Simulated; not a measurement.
## Eu and Yb sharing the Eu sites of SrEuO2

Level of theory: PBEsol+U (Eu 6 eV, Yb 7 eV), collinear spin where a start has a moment, scalar-relativistic; plane waves to 420 eV (PAW set soft_2), k-mesh 4×4×4.

End member SrEuO2, relaxed:

```cif
data_structure
_symmetry_space_group_name_H-M 'P 1'
_symmetry_Int_Tables_number 1
_cell_length_a 7.2212
_cell_length_b 7.2212
_cell_length_c 7.2212
_cell_angle_alpha 60.001
_cell_angle_beta 60.001
_cell_angle_gamma 60.001
_cell_volume 266.27
loop_
_atom_site_label
_atom_site_type_symbol
_atom_site_fract_x
_atom_site_fract_y
_atom_site_fract_z
_atom_site_occupancy
Eu1 Eu 0.00000 0.50000 0.00000 1
Eu2 Eu 0.50000 0.00000 0.00000 1
Eu3 Eu 0.00000 0.00000 0.50000 1
Eu4 Eu 0.50000 0.50000 0.50000 1
O1 O 0.74960 0.24960 0.74960 1
O2 O 0.24960 0.74960 0.74960 1
O3 O 0.74960 0.74960 0.24960 1
O4 O 0.24960 0.24960 0.24960 1
O5 O 0.25040 0.75040 0.25040 1
O6 O 0.75040 0.25040 0.25040 1
O7 O 0.25040 0.25040 0.75040 1
O8 O 0.75040 0.75040 0.75040 1
Sr1 Sr 0.50000 0.00000 0.50000 1
Sr2 Sr 0.00000 0.50000 0.50000 1
Sr3 Sr 0.50000 0.50000 0.00000 1
Sr4 Sr 0.00000 0.00000 0.00000 1
```

The end members, relaxed in this structure: Eu: 16.64 Å³ an atom, gap 0.82 eV; Yb: 15.38 Å³ an atom, gap 1.27 eV. The 4 Eu sites of a small cell are then shared in one or more ways, and cell and atoms relax.

What does mixing cost, and does the volume follow the mean of the end members?



| sites taken | mixing energy (meV a mixed site) | volume (Å³ an atom) | volume over the mean of the ends (%) | gap (eV) | gap over the mean of the ends (eV) | moment (μB) |
| --- | --- | --- | --- | --- | --- | --- |
| 2 Eu, 2 Yb | 32 | 16.03 | 0.1 | 0.92 | -0.13 | 14.0 |
| 3 Eu, 1 Yb | 23 | 16.33 | 0.0 | 0.86 | -0.07 | 21.0 |
| 1 Eu, 3 Yb | 25 | 15.70 | 0.0 | 1.02 | -0.14 | 7.0 |

Every mixed cell lies above the end members, so without entropy the two would rather stay apart in this structure. As a regular solution, energy = Ω x (1 − x), this gives Ω of 124 to 133 meV a site; such a solution mixes fully above Ω/2k, here about 740 K, by these few small cells.

One relaxed mixed cell (Sr4Yb3EuO8):

```
mixed
1.0
    -3.5410    2.0442   -5.7845
     3.5406    2.0442   -5.7842
    -0.0002   -4.0887   -5.7845
Yb Eu O Sr
3 1 8 4
Direct
  0.0012 0.5000 0.9987
  0.5011 0.0000 0.9987
  0.0012 0.0000 0.4987
  0.5012 0.4999 0.4987
  0.7509 0.2412 0.7484
  0.2427 0.7494 0.7484
  0.7510 0.7494 0.2402
  0.2472 0.2456 0.2447
  0.2516 0.7583 0.2491
  0.7598 0.2501 0.2491
  0.2517 0.2501 0.7572
  0.7554 0.7538 0.7528
  0.5012 0.9999 0.4988
  0.0012 0.4999 0.4987
  0.5012 0.4999 0.9988
  0.0012 0.9999 0.9987
```

Caveats: open f or d shells may hold a state above the lowest; a small cell repeats its arrangement periodically, so this isn't a truly random crystal; the end members kept the symmetry of the structure while the mixed cells were free to distort, which can lower these; an end member made by putting another element on the site need not exist, and other phases weren't compared; gaps are taken on the k mesh.

Wall times, where recorded: PBEsol+U single point (2 runs, 16 atoms), 7.6 to 21 s each; PBEsol+U cell relaxation (5 runs, 4 to 16 atoms), 8.5 s to 7.1 min each. They ran on 8 threads of Arm Neoverse V1. Launch command: `dft run input.yaml --threads 8 --pin off --max-ram 14336MiB --backend cpu --events-out ev --progress --plain --runs-dir out`. Each time covers all that its run computed. The hosts were shared with other jobs. The program was a development build.
